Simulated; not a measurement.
Polymorphs of ZnIn₂O₄, each relaxed with the unnamed program at the r²SCAN level (PAW):

A: I-4
a = 4.700 Å, b = 4.700 Å, c = 10.051 Å, α = 90.00°, β = 90.00°, γ = 90.00°

```
atom  site  symmetry       x       y       z
----  ----  --------  ------  ------  ------
In      2b      -4..  0.0000  0.0000  0.5000
In      2d      -4..  0.5000  0.0000  0.2500
Zn      2a      -4..  0.0000  0.0000  0.0000
O       8g         1  0.2793  0.2381  0.3875
```

B: spinel (Fd-3m)
a = b = c = 8.9275 Å, α = β = γ = 90.00°

```
atom  site  symmetry       x       y       z
----  ----  --------  ------  ------  ------
In     16c      .-3m  0.1250  0.1250  0.1250
Zn      8b      -43m  0.5000  0.5000  0.5000
O      32e       .3m  0.3690  0.3690  0.3690
```

Question: Put the candidates in order of energy per atom at 0 K, lowest first, for r²SCAN.

Answer: B (+0 meV/atom), A (+236 meV/atom)

Question: Give each one's gap.

Answer: A 1.28 eV; B 1.92 eV.

Constructed cells (a structure type filled with these elements, in neither database checked): A. Built on a structure type that need not be the filed one of that space group: B. Standing as an ambient phase not checked: B. All cells were relaxed under the symmetry of their starts (and spin orders); stability against distortions was not tested throughout. Spin–orbit coupling is left out wherever it is not named.

Energies hold the estimated change up to a 700 eV cutoff; steps of a few meV lie near the error of the meshes.

Potentials: the earlier of the program's two PAW sets. The files were generated under PBE; for other functionals the program regenerates the frozen cores, and for LDA and PBEsol the local potential too.
